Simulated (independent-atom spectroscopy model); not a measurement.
X-ray reflectivity of Ni / MgO / Si

Model calculation of the specular X-ray reflectivity by Parratt recursion with Névot-Croce roughness and Henke factors; no beam divergence or background; θ is the grazing angle of incidence, not 2θ. Photon energy 8047.8 eV; layers from the top.

| layer | density (g/cm³) | thickness (nm) | roughness of its top (nm) |
| --- | --- | --- | --- |
| Ni | 7.81 | 12.1 | 0.18 |
| MgO | 3.14 | 30.2 | 0.67 |
| Si | 2.33 | substrate | 0.84 |

(θ (°), log₁₀ R): (0.070, 0.00), (0.090, 0.00), (0.110, -0.01), (0.130, -0.01), (0.150, -0.01), (0.170, -0.01), (0.190, -0.01), (0.210, -0.01), (0.230, -0.01), (0.250, -0.02), (0.270, -0.03), (0.290, -0.05), (0.310, -0.06), (0.330, -0.09), (0.350, -0.15), (0.370, -0.21), (0.390, -0.28), (0.410, -0.42), (0.430, -0.64), (0.450, -0.88), (0.470, -1.12), (0.490, -1.50), (0.510, -2.13), (0.530, -2.16), (0.550, -1.88), (0.570, -1.80), (0.590, -1.76), (0.610, -1.67), (0.630, -1.61), (0.650, -1.63), (0.670, -1.74), (0.690, -1.88), (0.710, -1.99), (0.730, -2.08), (0.750, -2.23), (0.770, -2.50), (0.790, -2.83), (0.810, -2.94), (0.830, -2.87), (0.850, -2.85), (0.870, -2.82), (0.890, -2.70), (0.910, -2.57), (0.930, -2.50), (0.950, -2.52), (0.970, -2.57), (0.990, -2.62), (1.010, -2.64), (1.030, -2.69), (1.050, -2.80)

The reflectivity stays below one half from 0.41° on. Away from its ends the grid shows 2 minima deeper than 0.02 in log₁₀ R, and log₁₀ R is -2.8 at 1.05°.
